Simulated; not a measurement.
Q: Ru (fcc (Cu type), Fm-3m) is relaxed with LDA (plane waves, PAW). What lattice parameters of the conventional cell result?

A: a = 3.746 Å.

The workflow started from an entry of the Crystallography Open Database (COD), which files this formula under 2 space groups. It is not the phase usual at ambient conditions (space group No. 194). The LDA relaxation kept the symmetry of its start; its stability against distortions is not shown here. The run is not spin-polarised.

Potentials: the later of the program's two PAW sets.
